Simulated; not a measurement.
MgTe:
Space group P6₃mc (No. 186); a = b = 4.6088 Å, c = 7.4992 Å, α = β = 90.00°, γ = 120.00°

| atom | site | symmetry | x | y | z |
|---|---|---|---|---|---|
| Mg | 2b | 3m. | 0.6667 | 0.3333 | 0.0008 |
| Te | 2b | 3m. | 0.3333 | 0.6667 | 0.1244 |

Relaxed with PBE.

**Question.** Decompose the optical modes at the zone centre into irreducible representations, and say which are infrared and Raman allowed.

**Answer.** Point group 6mm: Γ_opt = A1 + 2B1 + E1 + 2E2. Infrared: A1, E1. Raman: A1, E1, E2.

**Question.** Assign frequencies (DFPT, PBE in a plane-wave PAW code; without the LO–TO term).

**Answer.** E2 40, B1 114, E2 224, A1 225, E1 230, B1 254 cm⁻¹.

Subscripts of B labels follow the axes of the standard setting.

Space group P6_3mc (wurtzite). Symmetry was held in the PBE relaxation; of distortions, only those at the zone centre were tested. Spin–orbit coupling is left out wherever it is not named.

Potentials: the later of the program's two PAW sets.
